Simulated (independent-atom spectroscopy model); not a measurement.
Model calculation of the refractive index n = 1 − δ + i β from Henke atomic scattering factors, independent atoms; the tables cover 30 eV to 30 keV.

The intended calculation: Th₂Fe₅Co₅, density 9.935 g/cm³, photon energy 1253.6 eV.

**Question.** The run returned δ = 9.197e-05 and β = 3.958e-05. What was wrong with the input?

**Answer.** The density was typed ten times too small, and δ and β scale with it. The sound input gives δ = 9.197e-04 and β = 3.958e-04. The typed input was:

```yaml
formula: Th2Fe5Co5
density: 0.9935   # g/cm3
photon_energy: 1253.6   # eV
```
